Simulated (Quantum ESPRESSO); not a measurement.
## Electric field gradients in Sr2ZnMoO6

```
MoSr2ZnO6
1.0
    0.00000     4.02324     4.02324
    4.02324     0.00000     4.02324
    4.02324     4.02324     0.00000
Sr Zn Mo O
2 1 1 6
Cartesian
  2.01162   2.01162   2.01162
  6.03486   6.03486   6.03486
  4.02324   4.02324   4.02324
  0.00000   0.00000   0.00000
  4.02324   6.10712   4.02324
  4.02324   1.93936   4.02324
  1.93936   4.02324   4.02324
  6.10712   4.02324   4.02324
  4.02324   4.02324   6.10712
  4.02324   4.02324   1.93936
```
The cell comes from the Materials Project (a computed structure). It is Sr2ZnMoO6 in Fm-3m; whether this form has been observed was not checked. Stability against distortions was not tested. Forces on the atoms reach 0.48 eV/Å at this level. The run has no spin polarisation.

Computed: field gradients by a PBE PAW density (pw.x of a modified build of Quantum ESPRESSO, JTH datasets) with the all-electron reconstruction of Petrilli and co-workers, 22.5 Ha, k-mesh 5×5×5 through Γ.

```json
[
 {"site": "Sr (atoms 1, 2)", "site symmetry": "-43m", "Vzz (10²¹ V/m²)": "0", "η_Q": "–", "∣C_Q∣ (MHz)": "0 (⁸⁷Sr)"},
 {"site": "Zn (atom 3)", "site symmetry": "m-3m", "Vzz (10²¹ V/m²)": "0", "η_Q": "–", "∣C_Q∣ (MHz)": "0 (⁶⁷Zn)"},
 {"site": "Mo (atom 4)", "site symmetry": "m-3m", "Vzz (10²¹ V/m²)": "0", "η_Q": "–", "∣C_Q∣ (MHz)": "0 (⁹⁵Mo)"},
 {"site": "O (atoms 5, 6, 7, 8, 9, 10)", "site symmetry": "4mm", "Vzz (10²¹ V/m²)": "2.25", "η_Q": "0.00", "∣C_Q∣ (MHz)": "1.39 (¹⁷O)"}
]
```

Quadrupole moments taken as inputs (sizes, barn, from the tables of PySCF and pymatgen): ⁸⁷Sr 0.305, ⁶⁷Zn 0.15, ⁹⁵Mo 0.022, ¹⁷O 0.0256.

Principal values are ordered |Vxx| ≤ |Vyy| ≤ |Vzz|, η = (Vxx − Vyy)/Vzz, and C_Q = eQVzz/h is given by its size. Cores are frozen. Against all-electron runs on small test molecules, this scheme's |Vzz| missed by −2 to +6 % on O. Static lattice: thermal averaging is not included.
